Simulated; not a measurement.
Bi₂Se₃: stiffness from a series of strains

```yaml
crystal:
  lattice:
    - [2.07150, 1.19598, 9.54533]
    - [-2.07150, 1.19598, 9.54533]
    - [0.00000, -2.39196, 9.54533]
  atoms:
    - { symbol: Bi, position: [0.40080, 0.40080, 0.40080] }
    - { symbol: Bi, position: [0.59920, 0.59920, 0.59920] }
    - { symbol: Se, position: [0.00000, 0.00000, 0.00000] }
    - { symbol: Se, position: [0.21170, 0.21170, 0.21170] }
    - { symbol: Se, position: [0.78830, 0.78830, 0.78830] }
```

Atoms are numbered in the order listed.

Conventional cell: a = 4.143 Å, b = 4.143 Å, c = 28.636 Å, α = 90.00°, β = 90.00°, γ = 120.00°. Bi (atom 1) has 6 Se at 2.85 to 3.07 Å as nearest neighbours. Around Se (atom 3) lie 6 Bi at 3.07 Å. Se (atom 4) is surrounded by 3 Bi at 2.85 Å.

The cell is COD entry 9011965, as deposited and not checked against the literature; nothing was relaxed.

No spin–orbit coupling, which matters for the heavy atoms here.

Theory: DFT, PBEsol, all-electron LAPW, scalar-relativistic.

Settings: a Γ-centred 6×6×6 k mesh, Fermi–Dirac smearing of 0.03 eV, basis error target 0.5 meV/atom, no spin polarisation.

The strain is applied along the Cartesian axes of the cell as listed (the other components stay zero). Fractional coordinates are held (clamped ions).

σ is the change of stress from the unstrained cell, whose pressure is -0.33 GPa (positive in compression); in σ tension is positive, so slopes are stress–strain coefficients at that pressure.

Only quantities that a quadratic follows smoothly over the whole series are listed; rougher ones are left out.

| εzz | σzz (GPa) | σxx (GPa) |
| --- | --- | --- |
| -0.0300 | -2.71 | -1.62 |
| -0.0200 | -1.78 | -1.05 |
| -0.0100 | -0.88 | -0.50 |
| 0.0000 | 0.00 | 0.00 |
| 0.0100 | 0.86 | 0.47 |
| 0.0300 | 2.51 | 1.31 |

(1) Fit the series and read off the stiffness at zero strain.

(2) One run, at εzz = 0.0200, is withheld. Predict its row.

Results:

(1) Least-squares fits y = p0 + p1 x + p2 x² to the rows give σzz (GPa): p1 = 87, p2 = -110; σxx (GPa): p1 = 48.8, p2 = -170. So C33 = 87 GPa and C13 = 49 GPa, for these axes.

(2) The fits give 1.70, 0.91; the run gave 1.69, 0.91.

Cost: 7 timed runs behind this (inputs of 5 atoms) took 53 s to 2.3 min of wall time each (median 71 s), on 2 threads of Arm Neoverse V1 or Arm Neoverse V2. Launch command: `dft run input.yaml --threads 2 --pin off --max-ram 8192MiB --backend cpu --events-out ev --progress --plain --runs-dir out`. The hosts were shared with other jobs. The program was a development build.
